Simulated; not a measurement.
Values for one crystal, relaxed and computed with DFT-r²SCAN with PAW potentials; other levels are named.

```yaml
volume_per_atom: 10.35 Å³
band_gap: 1.67 eV (indirect)
valence_band_maximum: at X
smallest_direct_gap_on_the_standard_path: 1.91 eV
conduction_band_minimum: at Γ
Formation energy from the elements (no fitted shifts): -1818 meV/atom
```

Which compound is it?
A) Ga2CoO4, spinel
B) GaP, zinc blende
C) Ta2O5, Pmmn (Ta on 4e, O on 4e, O on 4e, O on 2a)
D) NaTl2GaF6, Fm-3m (Na on 4b, Tl on 8c, Ga on 4a, F on 24e)

A, Ga2CoO4, spinel

Space group Fd-3m (spinel). The workflow started from a Materials Project entry (that database holds measured and hypothetical structures alike); the Crystallography Open Database copy checked does not list it. Whether it is the stable phase at ambient conditions was not checked. Symmetry was held in the r²SCAN relaxation, as lowered by the spin order; whether a distortion lowers the energy is not shown. Spin order of the final state: antiferromagnetic, chosen from 2 collinear starts compared on coarse meshes (ties went to the first, and starts can fall back to one state), not a proven ground state. Other orbital occupations within this spin state were not tried. No Hubbard U is applied. Point labels and valley counts follow the cell and symmetry of the run, lower than the named group. The references are the lowest solids computed at this level, not always the standard phases (solids in place of the gases). Spin–orbit coupling is left out wherever it is not named.

Potentials: the later of the program's two PAW sets.
